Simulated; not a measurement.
# Compressing GaReSi

Level of theory: DFT PBEsol, scalar-relativistic, plane waves, PAW. Run with 420 eV cutoff, 12×12×6 k-mesh, Gaussian smearing of 0.01 eV, no spin polarisation.

The relaxed crystal:

```xyz
6
Lattice="3.1797 0.0000 0.0000 0.0000 3.1797 0.0000 0.0000 0.0000 8.0284" Properties=species:S:1:pos:R:3 pbc="T T T"
Ga    1.5899    0.0000    7.3423
Ga    0.0000    1.5899    0.6860
Si    0.0000    1.5899    3.3330
Si    1.5899    0.0000    4.6954
Re    0.0000    1.5899    5.8635
Re    1.5899    0.0000    2.1648
```

Cell and atoms are relaxed at each pressure within the symmetry of the start, at zero temperature, so transitions that lower the symmetry aren't seen. The k-mesh given is that at zero pressure and may differ at others. a, b and c are the lengths of the cell vectors above. Gaps are Kohn–Sham gaps over the whole zone.

Spin-orbit coupling is left out, which matters for the bands and energies of heavy elements.

Pressures computed: -2, 2, 5, 10, 20, 40 GPa.

(1) At which pressure does the cell have a = 3.100, b = 3.100 and c = 7.830 Å?

Results:

(1) About 20 GPa, where V/V0 = 0.927 and the gap is 0.06 eV.

Run times: 12 of the runs behind this (inputs of 6 atoms) took 30 s to 1.8 min of wall time each (median 83 s), on one thread of Arm Neoverse V1 or Intel Xeon Platinum 8175M (Skylake/Cascade Lake). Among them: PBEsol cell relaxation, 1.7 min. The hosts were shared, and the program was a development build.
